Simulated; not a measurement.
A run. Input:

Input:
```yaml
crystal:
  lattice:
    - [0.0, 2.6793276188, 2.6793276188]
    - [2.6793276188, 0.0, 2.6793276188]
    - [2.6793276188, 2.6793276188, 0.0]
  atoms:
    - { symbol: Ce, position: [0.0, 0.0, 0.0] }
    - { symbol: O, position: [0.25, 0.25, 0.25] }
    - { symbol: O, position: [0.75, 0.75, 0.75] }
kpoints:
  mp_grid: { grid: [9, 9, 9] }
hamiltonian:
  xc: lda
  pseudopotentials: { kind: paw }
scf:
  occupations: { method: fixed }
elastic: { mode: relaxed_ion, stencil: two_point, amplitude: 0.005, f_tol: 0.0005 }
```

Output (shortened):

```
Pseudopotential: Ce, paw, valence charge 12
Pseudopotential: O, paw, valence charge 6
Functional definition: SPW92
Crystal: 3 atoms, lattice volume = 38.469 Å³
Basis set: ecut = 420 eV, 749 PW (Γ)
Bands: 16, of which v1, the nominal top of the filled ones, is band 12 counted from 1 (11 counted from 0)
Symmetry: 48 space group operations
Space group: Fm-3m (ITA 225), of the structure as read, at distance tolerance 3.4e-5 Å
k-points: 35 of 729
SCF 1 converged in 14 iterations: F = -7513.675019 eV  dr2 = 1.16e-15
Crystal: 3 atoms, lattice volume = 38.276 Å³
Basis set: ecut = 420 eV, 741 PW (Γ)
Symmetry: 16 space group operations
k-points: 75 of 729
SCF 2 converged in 10 iterations: F = -7513.673953 eV  dr2 = 1.22e-16
Crystal: 3 atoms, lattice volume = 38.661 Å³
SCF 3 converged in 8 iterations: F = -7513.673902 eV  dr2 = 2.43e-15
Crystal: 3 atoms, lattice volume = 38.468 Å³
Basis set: ecut = 420 eV, 745 PW (Γ)
Symmetry: 8 space group operations
k-points: 125 of 729
SCF 4 converged in 11 iterations: F = -7513.674840 eV  dr2 = 5.27e-15
relax step   1: F+E_penalty+E_count = -7513.67484026 eV  Δ(F+E_penalty+E_count) = +0.000e0 eV  max|allowed force component| = 1.149e-2 eV/Å  Δτ_max = 0.0000 Å  (11 SCF iters, accepted)
Crystal: 3 atoms, lattice volume = 38.468 Å³
SCF 5 converged in 9 iterations: F = -7513.674851 eV  dr2 = 2.00e-15
relax step   2: F+E_penalty+E_count = -7513.67485107 eV  Δ(F+E_penalty+E_count) = -1.081e-5 eV  max|allowed force component| = 2.239e-3 eV/Å  Δτ_max = 0.0012 Å  (9 SCF iters, accepted)
Crystal: 3 atoms, lattice volume = 38.468 Å³
SCF 6 converged in 9 iterations: F = -7513.674851 eV  dr2 = 3.72e-16
relax step   3: F+E_penalty+E_count = -7513.67485150 eV  Δ(F+E_penalty+E_count) = -4.267e-7 eV  max|allowed force component| = 2.723e-8 eV/Å  Δτ_max = 0.0002 Å  (9 SCF iters, accepted)
Crystal: 3 atoms, lattice volume = 38.468 Å³
SCF 7 converged in 2 iterations: F = -7513.674851 eV  dr2 = 1.77e-15
Crystal: 3 atoms, lattice volume = 38.468 Å³
SCF 8 converged in 11 iterations: F = -7513.674840 eV  dr2 = 5.62e-15
relax step   1: F+E_penalty+E_count = -7513.67484027 eV  Δ(F+E_penalty+E_count) = +0.000e0 eV  max|allowed force component| = 1.149e-2 eV/Å  Δτ_max = 0.0000 Å  (11 SCF iters, accepted)
Crystal: 3 atoms, lattice volume = 38.468 Å³
SCF 9 converged in 9 iterations: F = -7513.674852 eV  dr2 = 2.95e-15
relax step   2: F+E_penalty+E_count = -7513.67485151 eV  Δ(F+E_penalty+E_count) = -1.124e-5 eV  max|allowed force component| = 1.759e-7 eV/Å  Δτ_max = 0.0010 Å  (9 SCF iters, accepted)
Crystal: 3 atoms, lattice volume = 38.468 Å³
SCF 10 converged in 2 iterations: F = -7513.674852 eV  dr2 = 9.95e-15
SCF converged after 14 iterations
Free energy (F): -7513.675019 eV
Harris-Foulkes:  -7513.675019 eV  (|F-HF|=3.64e-12)
Internal energy: -7513.675019 eV  (E = F + TS)
E sigma→0 (E₀):  -7513.675019 eV
Fermi energy:    11.279413 eV
--- Per-component energies (eV) ---
  E_band       = 34.665843
  E_kinetic    = 739.625223
  E_local      = -902.199971  (includes V_loc(G=0)·N_el)
  E_nonlocal   = 39.716462
  E_hartree    = 319.029161
  E_xc         = -376.059769
  E_vxc        = -445.764888  (∫ρ·V_xc dr)
  E_paw        = -5588.094330  (= ΣΔE_a)
  E_vpaw       = -34.774334  (= ΣTr[D̂ρ^β])
  E_aug_tail   = 0.005030  (compensation charges beyond the density's cutoff)
  E_ewald      = -1746.326017
  E_core_change = 0.629193  (= ΣΔE_core)
  E_smearing   =  0.000000  (= −TS)
  E_closure    =  0.000000  (closes the sum)
  Σ components = -7513.675019   (vs F -7513.675019, Δ=0.00e0)
--- Forces (eV/Å), atoms counted from 1 ---
  atom   1  Ce     0.00000000     0.00000000     0.00000000
  atom   2  O      0.00000000     0.00000000     0.00000000
  atom   3  O      0.00000000     0.00000000     0.00000000
  max |Σ_I F_I| component: 3.24e-17 eV/Å
--- Stress (GPa, compression-positive) ---
       -0.003432       0.000000       0.000000
        0.000000      -0.003432       0.000000
        0.000000       0.000000      -0.003432
  P = ⅓ Tr σ = -0.0034 GPa (-0.034 kbar)
--- Band table (eV; the first three rows and the last of 35) ---
  k-point 0: bands = ["-20.9970", "-4.7945", "-3.7889", "-3.1587", "-3.1587", "-3.1587", "7.2122", "7.2122", "7.2122", "10.6362", "10.6362", "10.6362", "13.7014", "13.7014", "13.7014", "14.0123"]
  k-point 1: bands = ["-20.9691", "-5.3088", "-3.9011", "-3.1932", "-3.1932", "-2.6303", "7.3349", "7.3349", "7.5546", "10.5175", "10.5882", "10.5882", "13.6877", "13.6877", "13.7027", "14.0276"]
  k-point 2: bands = ["-20.8974", "-6.1188", "-4.1901", "-3.2782", "-3.2782", "-1.7420", "7.6328", "7.6328", "8.3969", "10.2868", "10.4922", "10.4922", "13.6447", "13.6447", "13.7058", "13.9871"]
  k-point 34: bands = ["-20.6718", "-6.8403", "-6.4328", "-3.8493", "-1.5369", "-0.9548", "8.1996", "8.9792", "9.8880", "10.2410", "10.4554", "10.8209", "13.4394", "13.5793", "13.5813", "13.7902"]
--- Elastic constants: 2 strain directions × 2 members + reference (group order 48) ---
  dense FFT box of the reference and of every strained cell: 27×27×27
  strains applied: 11, 23; error gains: componentwise 1.00 (the most a stress slope's error grows in a printed constant), spectral 1.73 (1 for all six strains …
  C = ∂σ_k/∂η_j (tension-positive GPa; Voigt order 11 22 33 23 13 12):
       377.486    120.871    120.871      0.000      0.000      0.000
       120.871    377.486    120.871      0.000      0.000      0.000
       120.871    120.871    377.486      0.000      0.000      0.000
         0.000      0.000      0.000     67.949      0.000      0.000
         0.000      0.000      0.000      0.000     67.949      0.000
         0.000      0.000      0.000      0.000      0.000     67.949
  reference stress σ⁰ (GPa):      0.003      0.003      0.003      0.000      0.000      0.000
  moduli (Voigt/Reuss/Hill, GPa): K = 206.41/206.41/206.41   G = 92.09/83.70/87.90   E = 230.91   ν = 0.314
  mechanically stable: yes (min eigenvalue of sym C = 67.95 GPa)
  strain η (Voigt 11):  stress-route row diagonal C_11 = 377.49 GPa, energy-path curvature d²(F+E_count+ΔE)/dδ²/Ω₀ = 377.46 GPa
         δ    σ_11 (GPa)             F (eV)   n_scf  n_hpsi   n_pw
    -5.000e-3      -1.9036       -7513.6739534      10   34926    759   relax 0 steps, max|allowed force component| 1.20e-16 eV/Å
     5.000e-3       1.8712       -7513.6739017       8   28223    766   relax 0 steps, max|allowed force component| 1.06e-16 eV/Å
  strain η (Voigt 23):  stress-route row diagonal C_44 = 67.95 GPa, energy-path curvature d²(F+E_count+ΔE)/dδ²/Ω₀ = 68.13 GPa
         δ    σ_23 (GPa)             F (eV)   n_scf  n_hpsi   n_pw
    -5.000e-3      -0.3397       -7513.6748515       2   22863    764   relax 3 steps, max|allowed force component| 2.72e-8 eV/Å
     5.000e-3       0.3397       -7513.6748515       2   22935    764   relax 2 steps, max|allowed force component| 1.76e-7 eV/Å
```

Cost: around 25 core-seconds (rough) on shared cores.

The cell was relaxed with LDA under the symmetry of its start; phonons on a q-mesh show no instability. The run is not spin-polarised. The 4f shell is in the valence. No Hubbard U is applied. Scalar-relativistic: spin–orbit coupling is off unless named, which matters more the heavier the elements.

Potentials: the later of the program's two PAW sets.

The program is a plane-wave DFT code.
